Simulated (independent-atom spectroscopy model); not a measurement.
**Ba₂ScOsO₆: neutron scattering length density**

Material: Ba₂ScOsO₆, density 7.303 g/cm³ (from a DFT-relaxed cell). Computed from tabulated neutron scattering lengths and cross sections; absorption goes as the wavelength, and magnetic scattering is left out.

Wavelength 1.54 Å.

| Quantity | Value |
| --- | --- |
| Scattering length density | 4.92 × 10⁻⁶ Å⁻² |
| Critical q | 0.0157 Å⁻¹ |
| Absorption coefficient | 0.284 cm⁻¹ |
| Incoherent coefficient | 0.0370 cm⁻¹ |
| N × coherent cross section (no crystal structure) | 0.474 cm⁻¹ |
| 1/e length, absorption and incoherent | 31.1 mm |
| X-ray scattering length density at Cu Kα (rₑNΣf₁, Henke) | 51.4 × 10⁻⁶ Å⁻² |
